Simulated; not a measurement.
The relaxed structure here is a generated cell of Pt: the first start was made by a random draw of sites in a space group, and the end was not matched to a known phase here, so it may be hypothetical. Known forms of Pt include space group No. 225.

The end point of a relaxation of Pt. Space group I4₁md (No. 109). These are PBE (plane waves to 420 eV, PAW, scalar-relativistic) values and carry that method's errors.

```xyz
4
Lattice="-3.5423 3.5423 1.3481 3.5423 -3.5423 1.3481 3.5423 3.5423 -1.3481" Properties=species:S:1:pos:R:3 pbc="T T T"
Pt     0.0000     2.1762     1.1218
Pt     3.5423     1.3661    -0.2263
Pt     1.3661     0.0000     0.4478
Pt     5.7185     0.0000     0.4478
```

| Quantity | Value |
|---|---|
| Volume per atom | 16.92 Å³ |
| Band gap | no gap (metallic) |
| Density of states at the Fermi level | about 0.91 states/eV/atom (0.05 eV Fermi–Dirac broadening, 18×18×18 k-mesh) |
| Shortest distances | Pt–Pt 2.66 Å |
| k-mesh | 18×18×18 |

No spin polarisation in the result.

The run could not lower the symmetry of its start; a shaken copy of this end point relaxes with PBE to Cmcm (No. 63), 0.20 eV/atom lower.
